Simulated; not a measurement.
Li2S (anti-fluorite, Fm-3m) under volume change, r²SCAN (plane waves, PAW), scaled uniformly.

| V (Å³/atom) | E − E(relaxed) (meV/atom) | P (GPa) | gap on the k-mesh (eV) |
|---|---|---|---|
| 13.973 | 19.2 | 4.80 | 3.80 |
| 14.433 | 8.1 | 2.96 | 3.83 |
| 14.894 | 1.9 | 1.37 | 3.85 |
| 15.355 | 0.0 | 0.01 | 3.87 |
| 15.815 | 1.7 | -1.18 | 3.89 |
| 16.276 | ? | ? | ? |
| 16.737 | ? | ? | ? |

Task: Complete the blanks.

Result: 
- 16.737, E − E(relaxed) (meV/atom): 14.2
- 16.737, P (GPa): -3.08
- 16.737, gap on the k-mesh (eV): 3.91
- 16.276, E − E(relaxed) (meV/atom): 6.6
- 16.276, P (GPa): -2.20
- 16.276, gap on the k-mesh (eV): 3.90

Task: What does a third-order Birch–Murnaghan fit give for V₀, B₀ and B′?

Result: V₀ = 15.36 Å³/atom, B₀ = 42.3 GPa, B′ = 3.9.

Task: How does the gap respond to pressure near equilibrium?

Result: dE_g/d ln V ≈ 0.6 eV, so dE_g/dP = −(dE_g/d ln V)/B₀ ≈ -14 meV/GPa (for the gap sampled on this mesh).

Symmetry was held in the r²SCAN relaxation.

Potentials: the later of the program's two PAW sets.
